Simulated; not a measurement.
One crystal and one scan (energy against volume) at two levels, r2SCAN (plane waves to 500 eV, PAW, scalar-relativistic) and PBE (plane waves to 420 eV, PAW, scalar-relativistic), each from its own relaxed cell and on its own mesh. The cell shown is that of r2SCAN.

MoP (WC type, space group P-6m2)

```
MoP
1.0
    3.23497     0.00000     0.00000
   -1.61748     2.80157     0.00000
    0.00000     0.00000     3.18157
Mo P
1 1
Cartesian
  0.00000   0.00000   0.00000
  1.61748   0.93386   1.59078
```

The volume is varied about the relaxed value V₀ at fixed cell shape. Symmetry pins the atoms to their sites.

Energies are smeared free energies. MoP is run without spin polarisation. MoP was relaxed with its symmetry unable to fall. With the shape held, the modulus is that of even scaling; a crystal free to change shape is softer. Percentages come from the unrounded values. Both scans cover V/V₀ from 0.940 to 1.060.

Results of r2SCAN:

| Property | Result |
|---|---|
| Lattice constant a (Å) | 3.235 |
| Lattice constant c (Å) | 3.182 |
| Relaxed volume (Å³/atom) | 14.42 |
| Pressure at the smallest volume (GPa) | 16.5 |
| Bulk modulus at fixed cell shape B₀ (third-order Birch-Murnaghan fit) (GPa) | 232.9 |
| Pressure for 5 % compression (fit) (GPa) | 13.4 |

Problem. Estimate the PBE values.

Solution. 
| quantity | PBE | r2SCAN − PBE |
|---|---|---|
| Lattice constant a (Å) | 3.241 | -0.006 (-0.2 %) |
| Lattice constant c (Å) | 3.195 | -0.013 (-0.4 %) |
| Relaxed volume (Å³/atom) | 14.53 | -0.11 (-0.8 %) |
| Pressure at the smallest volume (GPa) | 15.8 | +0.7 (+4 %) |
| Bulk modulus at fixed cell shape B₀ (third-order Birch-Murnaghan fit) (GPa) | 222.9 | +10.0 (+4.5 %) |
| Pressure for 5 % compression (fit) (GPa) | 12.8 | +0.6 (+4 %) |

r2SCAN gives the higher value for: pressure at the smallest volume; bulk modulus at fixed cell shape B₀; pressure for 5 % compression. r2SCAN gives the lower value for: lattice constant c; relaxed volume. They agree on: lattice constant a (within 0.2 %). Neither level is exact: the differences show how much the result hangs on the functional.

(Under strain, the slope of the energy per volume gives the stress and its curvature an elastic modulus.)
